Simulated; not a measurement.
## ThCd in the NaTl-type structure

Computed with an electronic-structure code (plane waves, PAW, 420 eV cutoff): PBEsol, scalar-relativistic, no spin polarisation, Γ-centred 8×8×8 mesh, 0.05 eV Gaussian smearing. The datasets are the program's generated set soft_2.

```xyz
4
Lattice="0.0000 3.7708 3.7708 3.7708 0.0000 3.7708 3.7708 3.7708 0.0000" Properties=species:S:1:pos:R:3 pbc="T T T"
Th    5.6561    5.6561    5.6561
Th    3.7708    3.7708    3.7708
Cd    0.0000    0.0000    0.0000
Cd    1.8854    1.8854    1.8854
```

This is a trial structure made by placing the elements on a prototype's sites, so it needn't be the stable form.

Problem. Which orbitals carry the states at the Fermi level, and how many states are there?

Solution. Within 0.1 eV of it: Th 6d 68 %, Th 5f 19 % (shares among the projected shells; no valence p shell of Th is among them). The density of states at the Fermi level is about 5.6 states/eV per cell, averaged over 0.3 eV.

Density of states (tetrahedra, averaged over 0.4 eV; states/eV per cell of 4 atoms; energy in eV from the Fermi level; projections on Löwdin-orthogonalised atomic orbitals, summed over sites):

```
    E  total  Th 5f  Th 6d  Cd 5s  Th 7s  Th 6p
-6.45    0.2    0.0    0.0    0.1    0.1    0.0
-6.05    0.4    0.0    0.0    0.2    0.2    0.0
-5.65    0.5    0.0    0.0    0.3    0.2    0.0
-5.25    0.8    0.0    0.1    0.4    0.2    0.0
-4.85    1.7    0.0    0.4    0.9    0.2    0.1
-4.45    1.3    0.0    0.5    0.7    0.1    0.0
-4.05    2.2    0.0    1.0    0.8    0.2    0.1
-3.65    1.3    0.0    0.6    0.4    0.1    0.0
-3.25    0.7    0.0    0.4    0.2    0.0    0.0
-2.85    0.4    0.0    0.2    0.1    0.0    0.0
-2.45    1.5    0.1    0.8    0.1    0.4    0.0
-2.05    4.0    0.2    2.6    0.1    0.7    0.0
-1.65    3.2    0.3    1.9    0.1    0.5    0.0
-1.25    1.6    0.2    0.9    0.0    0.1    0.0
-0.85    0.8    0.1    0.4    0.0    0.1    0.0
-0.45    5.1    0.8    3.3    0.2    0.4    0.1
-0.05    6.1    1.0    4.0    0.2    0.4    0.1
 0.35    4.6    1.3    2.6    0.2    0.2    0.1
 0.75    7.4    3.5    2.9    0.4    0.2    0.1
 1.15    9.1    6.2    1.9    0.2    0.2    0.1
 1.55   13.1   10.0    1.8    0.2    0.3    0.1
 1.95   10.2    8.1    1.1    0.1    0.2    0.1
 2.35   18.4   15.6    1.8    0.1    0.1    0.1
 2.75    6.0    5.2    0.6    0.0    0.0    0.0
 3.15    8.6    7.6    0.6    0.0    0.0    0.0
 3.55    5.8    3.5    1.4    0.4    0.1    0.0
 3.95    5.1    2.0    1.4    1.0    0.3    0.0
```

Scalar-relativistic only: spin–orbit splittings of the heavy atoms' levels are missing.

Cost: the PBEsol single point behind this (4 atoms in its input) took 13 s of wall time on 4 threads (processor not recorded). The program was a development build.
